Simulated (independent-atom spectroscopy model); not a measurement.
# X-ray reflectivity of In₂O₃ / GaAs / B₄C / InP

Model calculation of the specular X-ray reflectivity by Parratt recursion with Névot-Croce roughness and Henke factors; no beam divergence or background; θ is the grazing angle of incidence, not 2θ. Photon energy 17479.3 eV; layers from the top.

```tsv
layer	density (g/cm³)	thickness (nm)	roughness of its top (nm)
In₂O₃	6.77	32.3	0.68
GaAs	4.98	24.7	0.15
B₄C	2.29	3.41	0.51
InP	4.81	substrate	0.62
```

```
θ (°)  log₁₀ R
 0.06    -0.01
 0.07    -0.01
 0.08    -0.01
 0.09    -0.01
  0.1    -0.02
 0.11    -0.02
 0.12    -0.02
 0.13    -0.03
 0.14    -0.03
 0.15    -0.05
 0.16    -0.11
 0.17    -0.66
 0.18    -0.64
 0.19    -1.07
  0.2    -1.10
 0.21    -2.01
 0.22    -1.13
 0.23    -1.31
 0.24    -2.34
 0.25    -1.65
 0.26    -2.19
 0.27    -1.84
 0.28    -1.62
 0.29    -2.41
  0.3    -2.41
 0.31    -1.99
 0.32    -2.57
 0.33    -2.38
 0.34    -2.16
 0.35    -2.96
 0.36    -2.82
 0.37    -2.30
 0.38    -2.65
 0.39    -3.19
  0.4    -2.71
 0.41    -3.11
 0.42    -3.63
 0.43    -2.71
 0.44    -2.75
 0.45    -3.49
```

The reflectivity stays below one half from 0.17° on. Away from its ends the grid shows 9 minima deeper than 0.02 in log₁₀ R, and log₁₀ R is -3.5 at 0.45°. Above the critical angle this step would barely resolve the fastest fringes.
